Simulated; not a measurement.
LiNbO3:
```cif
data_Li6Nb6O18
_chemical_formula_sum 'Li6 Nb6 O18'
_space_group_name_H-M_alt 'R-3c :H'
_space_group_IT_number 167
_space_group_name_Hall '-R 3 2"c'
_cell_length_a 5.18255
_cell_length_b 5.18255
_cell_length_c 13.64812
_cell_angle_alpha 90.000
_cell_angle_beta 90.000
_cell_angle_gamma 120.000
loop_
_atom_site_label
_atom_site_type_symbol
_atom_site_symmetry_multiplicity
_atom_site_Wyckoff_symbol
_atom_site_fract_x
_atom_site_fract_y
_atom_site_fract_z
_atom_site_occupancy
Li1 Li 6 a 0.00000 0.00000 0.25000 1
Nb1 Nb 6 b 0.00000 0.00000 0.00000 1
O1 O 18 e 0.37958 0.37958 0.25000 1
```
(The calculation used a cell of 10 atoms; values per cell refer to that cell.)

Relaxed with PBEsol.

Problem. Decompose the optical modes at the zone centre into irreducible representations, and say which are infrared and Raman allowed.

Solution. Point group -3m: Γ_opt = A1g + 2A1u + 3A2g + 3A2u + 4Eg + 5Eu. Infrared: A2u, Eu. Raman: A1g, Eg.

Problem. Assign frequencies (DFPT, PBEsol in a plane-wave PAW code; without the LO–TO term).

Solution. A2u 202i, A2g 101i, Eu 100i, A2u 65, Eg 171, Eu 183, A1u 274, A1g 379, Eu 381, A2g 405, Eg 408, A1u 417, Eu 421, A2u 465, Eg 470, Eu 512, Eg 559, A2g 872 cm⁻¹.

The workflow started from a Materials Project entry (that database holds measured and hypothetical structures alike); the Crystallography Open Database files this formula in space group No. 167, but the cells were not matched. It is not the phase usual at ambient conditions (space group No. 161). The PBEsol relaxation kept the symmetry of its start. At this level the phase is dynamically unstable (imaginary phonons). No spin polarisation was allowed.

Potentials: the earlier of the program's two PAW sets. The files were generated under PBE; for other functionals the program regenerates the frozen cores, and for LDA and PBEsol the local potential too.
